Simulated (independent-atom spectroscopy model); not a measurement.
## Angle-resolved photoemission from 1 nm ZnSe on SrTiO₃

Calculated: angle-resolved photoelectron peak ratio of a uniform film on a substrate, with effective attenuation lengths from TPP-2M inelastic mean free paths (nominal band gaps) corrected for elastic scattering by the single-scattering albedo, Dirac-Hartree-Slater cross sections, magic-angle geometry in the dipole approximation. Angles are from the surface normal. Film ZnSe (4.78 g/cm³) on SrTiO₃ (5.12 g/cm³), photon energy 1486.7 eV, peaks Zn 2p3/2 (film) and O 1s (substrate).

Attenuation lengths: 0.914 nm for the film peak in the film, 1.62 nm for the substrate peak in the film and 1.58 nm in the substrate.

The ratio is R = R∞·[1 − exp(−d/(L_f cos θ))]/exp(−d/(L_s cos θ)), with L_f and L_s the first two lengths and R∞ = 1.484 the ratio of the bulk signals, which holds the third.

```
emission angle (°)  film/substrate ratio
                 0                  1.83
                10                  1.87
                20                  1.97
                30                  2.18
                40                  2.53
                45                  2.80
                50                  3.18
                55                  3.72
```
